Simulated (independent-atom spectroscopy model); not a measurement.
## X-ray fluorescence of SmAl₃

Material: SmAl₃, density 4.698 g/cm³ (from a DFT-relaxed cell). Simulated primary fluorescence of a thick homogeneous sample (Sherman equation, xraylib cascade cross sections); no secondary enhancement or detector response. Only a fixed set of main lines is modelled (Kα, Kβ; from Sc Lℓ, Lη, Lα, Lβ1-4,6,15, Lγ1-3; from Gd Mα and Mβ, which are rough), and Siegbahn partners within 80 eV are merged at their weighted mean. Lines under 1 keV or 0.3 % are left out.

Conditions: 12 keV photons, incidence 90°, take-off 30° from the surface.

```tsv
energy (keV)	assignment	relative intensity	depth (μm)
4.993	Sm Lℓ	3.1	3.1
5.589	Sm Lη	1.5	4.0
5.633	Sm Lα1,2	100.0	4.1
6.196	Sm Lβ4	9.8	4.9
6.206	Sm Lβ1	70.7	4.9
6.317	Sm Lβ3	14.8	5.1
6.370	Sm Lβ6	1.2	5.2
6.587	Sm Lβ2,15	22.8	5.5
7.183	Sm Lγ1	8.3	3.4
7.482	Sm Lγ2,3	3.4	2.9
```

The depth is the 1/e sampling depth of each line in this geometry.

No peak is listed for Al: its lines are not excited, lie outside the range or fall under the cut.
